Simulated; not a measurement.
KMgH3 (cubic perovskite, space group No. 221) under volume change, DFT-HSE06 with PAW potentials, scaled uniformly.

```tsv
V (Å³/atom)	E − E(relaxed) (meV/atom)	P (GPa)
11.644	13.8	4.12
12.028	5.8	2.55
12.412	1.4	1.19
12.796	0.0	0.00
13.180	(withheld)	(withheld)
13.564	(withheld)	(withheld)
13.948	10.4	-2.71
```

Some entries are withheld; supply them.


- 13.180, E − E(relaxed) (meV/atom): 1.3
- 13.180, P (GPa): -1.03
- 13.564, E − E(relaxed) (meV/atom): 4.8
- 13.564, P (GPa): -1.92

What does a third-order Birch–Murnaghan fit give for V₀, B₀ and B′?

V₀ = 12.80 Å³/atom, B₀ = 36.8 GPa, B′ = 3.6.

Space group Pm-3m (cubic perovskite). The first step of the workflow began from a Materials Project structure, measured or hypothetical; the Crystallography Open Database files this formula in space group No. 221, but the cells were not matched. Its standing as an ambient phase is unchecked. Symmetry was held in the HSE06 relaxation; its stability against distortions is not shown here.

Potentials: the later of the program's two PAW sets.
